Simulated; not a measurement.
# All-electron card of MnZn

```yaml
crystal:
  lattice:
    - [2.99917, 0.00000, 0.00000]
    - [0.00000, 2.99917, 0.00000]
    - [0.00000, 0.00000, 2.99917]
  atoms:
    - { symbol: Mn, position: [0.00000, 0.00000, 0.00000] }
    - { symbol: Zn, position: [0.50000, 0.50000, 0.50000] }
```

Atom numbers follow the list: Mn1, Zn2.

Structure from Materials Project entry mp-11503 (possibly hypothetical), not relaxed further.

Other magnetic orders may lie lower; this is the state that the run reached.

Methods: DFT, r2SCAN, all-electron LAPW, scalar-relativistic; DFT, r2SCAN, PAW with the program's default frozen-core files, scalar-relativistic; DFT, r2SCAN, all-electron PAW with datasets made for the crystal, scalar-relativistic.

For LAPW: a Γ-centred 12×12×12 k mesh, Fermi–Dirac smearing of 0.03 eV, basis error target 0.5 meV/atom, spin-polarised from start moments Mn1 4 μB. PAW takes a cutoff of 500 eV at this cell (files made with PBE, cores remade for this functional). The crystal-made all-electron datasets (AE datasets) take a cutoff of 280 eV at this cell. The runs share mesh, smearing and spin set-up. Values come from LAPW unless marked.

```json
{
  "Pressure at this cell": "6.31 GPa",
  "Band gap": "none: bands cross the Fermi level, a metal",
  "Moment of the cell": "3.66 μB",
  "Moments in the spheres": "Mn1 3.78, Zn2 -0.12 μB",
  "Density of states at the Fermi level (0.2 eV bin)": "1.28 states/eV per cell",
  "Löwdin charges (with 0.85 e of the cell spilling out of the atomic basis, so their sizes and signs hang on that basis)": "Mn1 0.06, Zn2 0.78 e",
  "Bader charges (from the PAW run)": "Mn1 +0.43, Zn2 -0.43 e",
  "Contact hyperfine fields (crystal-made datasets)": "Mn1 -7.0, Zn2 -49.6 T, core polarisation included, positive along the moment of the spin-up electrons",
  "Volume per atom": "13.49 Å³"
}
```

Cost: 3 timed runs behind this (inputs of 2 atoms) needed 37 to 89 s of wall time each, on one thread (processor not recorded). The program was a development build.
